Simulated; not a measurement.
This cell of TaC (rock salt) is off equilibrium:

```xyz
4
Lattice="0.0000 4.4759 4.4759 2.2379 0.0000 2.2379 2.2379 2.2379 0.0000" Properties=species:S:1:pos:R:3 pbc="T T T"
C      0.0000     0.0000     0.0000
C      0.0000     2.2379     2.2379
Ta     2.0619     2.2379     2.2379
Ta     2.2379     4.4759     4.4759
```

All values below come from PBE (plane waves to 420 eV, PAW, scalar-relativistic). k mesh 7×14×14 (Γ-centred), Fermi-Dirac smearing 0.05 eV. E stands for the smeared free energy. Stress and pressure are positive under compression. With partly filled bands, energies and forces of such displacements shift with the k mesh and the smearing. Spin-orbit coupling is left out, though Ta is heavy. TaC is run without spin polarisation. TaC was relaxed with its symmetry unable to fall.

Question: What forces act on the atoms (eV/Å, Cartesian)?

Answer: 
```json
[
 {"atom": "C1", "Fx": "-0.762", "Fy": "0.080", "Fz": "0.080"},
 {"atom": "C2", "Fx": "-1.520", "Fy": "-0.059", "Fz": "-0.059"},
 {"atom": "Ta3", "Fx": "2.144", "Fy": "-0.302", "Fz": "-0.302"},
 {"atom": "Ta4", "Fx": "0.137", "Fy": "0.281", "Fz": "0.281"}
]
```

Question: Give the stress tensor in GPa and the pressure.

Answer: 
```
    8.8     -0.6     -0.6
   -0.6     -0.4      0.1
   -0.6      0.1     -0.4
```
The pressure, a third of the trace, is 2.7 GPa.

Question: In it atom 3 sits (-0.176, 0.000, 0.000) Å away from its relaxed site. What is its energy relative to the relaxed cell?

Answer: 164 meV/cell.

(A displaced cell: forces are minus the slopes of the energy, force constants its curvatures, and phonons follow from these.)
